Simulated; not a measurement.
Nb2OTe2:
```yaml
crystal:
  lattice:
    - [4.16574, 0.00000, 0.00000]
    - [0.00000, 4.16574, 0.00000]
    - [0.00000, 0.00000, 34.00000]
  atoms:
    - { symbol: O, position: [0.00000, 0.00000, 0.50000] }
    - { symbol: Nb, position: [0.50000, 0.00000, 0.50000] }
    - { symbol: Nb, position: [0.00000, 0.50000, 0.50000] }
    - { symbol: Te, position: [0.50000, 0.50000, 0.56028] }
    - { symbol: Te, position: [0.50000, 0.50000, 0.43972] }
```
Free-standing layer in the xy plane with vacuum along z and no interaction between images.

In-plane strain on the PBE-relaxed layer, atoms relaxed; PBE (plane waves, PAW). Strained cells keep their symmetry and size, so buckling under compression is not allowed; words on stability below refer to the unstrained layer.

| strain x / y (%) | ΔE (meV/atom) | tension xx (N/m) | tension yy (N/m) | thickness (Å) | work function (eV) |
|---|---|---|---|---|---|
| -4 / -4 | 69.7 | -9.10 | -9.10 | 4.24 | 4.27 |
| -2 / -2 | 15.9 | -3.93 | -3.93 | 4.18 | 4.37 |
| -1 / 0 | 1.7 | -1.56 | -0.20 | 4.12 | 4.41 |
| 0 / 0 | 0.0 | 0.00 | 0.00 | 4.10 | 4.41 |
| 1 / 0 | 1.6 | 1.45 | 0.18 | 4.08 | 4.41 |
| 2 / 2 | 13.9 | 3.11 | 3.11 | 4.02 | 4.42 |
| 4 / 4 | 53.6 | 5.66 | 5.66 | 3.95 | 4.49 |

Space group P4/mmm (V2Se2O-type). The layer was typed in or built on a layer type; whether it exists free-standing was not checked. Symmetry was held in the PBE relaxation. At this level the flat layer is dynamically unstable (imaginary phonons). The workflow began spin-polarised and lost its moments. Scalar-relativistic: spin–orbit coupling is off unless named, which matters more the heavier the elements.

Potentials: the later of the program's two PAW sets.
